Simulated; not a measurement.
CuI (zinc blende, F-43m) at seven volumes, PBEsol in a plane-wave PAW code, scaled uniformly. One row is withheld.

```tsv
V (Å³/atom)	P (GPa)	gap on the k-mesh (eV)
23.824	5.96	1.46
24.610	3.60	1.36
25.395	?	?
26.181	0.00	1.17
26.966	-1.35	1.09
27.751	-2.47	1.02
28.537	-3.40	0.95
```

**Question.** Fit the shown pressures and predict the withheld one.

**Answer.** Third-order Birch–Murnaghan: P = (3/2)B₀(x^(7/2) − x^(5/2))[1 + (3/4)(B′ − 4)(x − 1)] with x = (V₀/V)^(2/3). Least squares on the six rows gives V₀ = 26.183 Å³/atom, B₀ = 49.40 GPa, B′ = 5.20. At V = 25.395, x = 1.0206 and P = 1.63 GPa. The run itself gave 1.63 GPa.

**Question.** Do the same for the gap.

**Answer.** A parabola in y = ln(V/V₀) gives E_g = 1.17 + (-2.8)y + (3)y² eV; at y = -0.0306 that is 1.26 eV. The run gave 1.26 eV.

The PBEsol relaxation kept the symmetry of its start. The run is not spin-polarised. Spin–orbit coupling is left out wherever it is not named.

Potentials: the earlier of the program's two PAW sets. The files were generated under PBE; for other functionals the program regenerates the frozen cores, and for LDA and PBEsol the local potential too.
